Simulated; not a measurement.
Generalised stacking fault of SiGe (wurtzite) on the (0001) plane, shuffle cut. The cell below holds the perfect crystal with the plane normal along z; tilting its third vector by the shift puts one fault into each cell, between planes 2.41 Å apart, at fixed cell height.

```xyz
12
Lattice="3.9041 0.0000 0.0000 1.9520 3.3810 0.0000 0.0000 0.0000 19.3646" Properties=species:S:1:pos:R:3 pbc="T T T"
Ge     3.9041     2.2540     4.4342
Ge     3.9041     2.2540    10.8891
Ge     3.9041     2.2540    17.3439
Ge     1.9520     1.1270     1.2068
Ge     1.9520     1.1270     7.6616
Ge     1.9520     1.1270    14.1165
Si     3.9041     2.2540     2.0207
Si     3.9041     2.2540     8.4755
Si     3.9041     2.2540    14.9304
Si     1.9520     1.1270    18.1578
Si     1.9520     1.1270     5.2481
Si     1.9520     1.1270    11.7029
```

In-plane vectors a = (3.904, 0.000) Å, b = (1.952, 3.381) Å, area 13.20 Å². The shift is s times the vector a + b (length 6.762 Å), so s = 1 restores the start. Atoms relax along the normal only. γ = [E(shift) − E(0)] / area.

Method: r2SCAN (plane waves to 500 eV, PAW, scalar-relativistic). k mesh 8×8×2 (Γ-centred), Fermi-Dirac smearing 0.05 eV. Energies are extrapolated to zero smearing. As the smearing reaches across the gap at some points, the k mesh leaves noise in γ, roughly 0.02 J/m² as judged from a few cases. Faults lie only 19.4 Å apart, and holding the cell height raises γ above its relaxed value. SiGe was placed on the wurtzite prototype; in this space group it isn't among the measured cells at hand, so whether it has been observed is unchecked. SiGe was relaxed with its symmetry unable to fall. γ is measured from zero shift. The last digit holds for this mesh only.

```csv
s,γ (J/m²)
0.000,0.00
0.083,0.19
0.167,0.79
0.250,1.69
0.333,2.14
0.417,1.94
0.500,1.76
0.583,withheld
0.667,1.98
0.750,1.58
0.833,0.76
0.917,0.19
```

**Question.** Fit a Fourier form (three harmonics of 1 − cos and sin) to the given rows and predict γ at s = 0.583.

**Answer.** Least squares on the 11 given rows: γ = (1.005)·[1 − cos(2πs)] + (0.050)·sin(2πs) + (0.373)·[1 − cos(4πs)] + (-0.026)·sin(4πs) + (-0.135)·[1 − cos(6πs)] + (-0.010)·sin(6πs), in J/m²; root-mean-square residual 0.017 J/m². At 0.583 the fit gives 1.89 J/m²; the calculation gives 1.84 J/m², so the interpolation is off by 0.05 (+2.7 %). 

(The slope of γ gives the shear force per area between the displaced halves; near zero shift its curvature is an elastic stiffness.)
